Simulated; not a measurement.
GaAs (space group Pa-3)

```
GaAs
1.0
    6.92704     0.00000     0.00000
    0.00000     6.92704     0.00000
    0.00000     0.00000     6.92704
Ga As
8 8
Direct
  0.34203   0.34203   0.34203
  0.65797   0.65797   0.65797
  0.15797   0.65797   0.84203
  0.84203   0.34203   0.15797
  0.84203   0.15797   0.65797
  0.15797   0.84203   0.34203
  0.65797   0.84203   0.15797
  0.34203   0.15797   0.84203
  0.13992   0.13992   0.13992
  0.86008   0.86008   0.86008
  0.36008   0.86008   0.63992
  0.63992   0.13992   0.36008
  0.63992   0.36008   0.86008
  0.36008   0.63992   0.13992
  0.86008   0.63992   0.36008
  0.13992   0.36008   0.63992
```

Equation-of-state scan: isotropic scaling of the cell above, V₀ being its volume. The atoms relax within the cell's symmetry.

Calculation: PBEsol (plane waves to 420 eV, PAW, scalar-relativistic). k mesh 6×6×6 (Γ-centred), Fermi-Dirac smearing 0.05 eV. Energies are smeared free energies. Compression counts positive. At this level the bands of GaAs touch or barely overlap. GaAs was relaxed with its symmetry unable to fall. This structure of GaAs comes from the Materials Project and wasn't matched to a measured cell, so whether it has been observed is unchecked; the measured ambient cells at hand have space group No. 216. ΔE is measured from the relaxed starting cell. The last digit holds for this mesh only.

```
V (Å³/atom)  ΔE (meV/atom)
-----------  -------------
17.450               154.9
18.115                92.5
18.780                48.7
19.445                20.3
20.109                 4.8
20.774                 0.0
21.439                 4.2
22.104                15.8
22.769                33.6
23.433                56.6
24.098            withheld
```

### Question
Fit a third-order Birch-Murnaghan form (E₀, V₀, B₀, B₀′ free) to the given rows and predict ΔE at V = 24.098.

### Answer
Least squares on the 10 given rows: ΔE = E₀ + (9V₀B₀/16)·y²·[2 + (B₀′ − 4)y], y = (V₀/V)^(2/3) − 1, with V₀ = 20.779 Å³/atom, B₀ = 67.03 GPa (160.2 GPa = 1 eV/Å³; the term in eV is multiplied by 1000), B₀′ = 4.64, E₀ = 0.03 meV/atom; root-mean-square residual 0.03 meV/atom. At 24.098 the fit gives 84.0 meV/atom; the calculation gives 83.9 meV/atom, so the extrapolation is off by 0.1 (+0.1 %). For the pressure the fit gives -7.1 GPa against the computed -7.0 GPa.

(A scan under strain: stresses follow from slopes of the energy per volume, elastic moduli from its curvatures.)
